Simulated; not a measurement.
Task: TlI (CsCl type, Pm-3m) is relaxed with the unnamed program at the LDA level (PAW). What lattice parameters of the conventional cell result?

Result: a = 4.063 Å.

Task: Is it a metal or does it have a gap at this level?

Result: A gap of 1.09 eV, indirect.

The workflow started from a Materials Project entry (that database holds measured and hypothetical structures alike); the Crystallography Open Database files this formula in space group No. 221, but the cells were not matched. Its standing as an ambient phase is unchecked. The cell was relaxed with LDA under the symmetry of its start; its stability against distortions is not shown here. Scalar-relativistic: spin–orbit coupling is off unless named, which matters more the heavier the elements.

Potentials: the later of the program's two PAW sets.
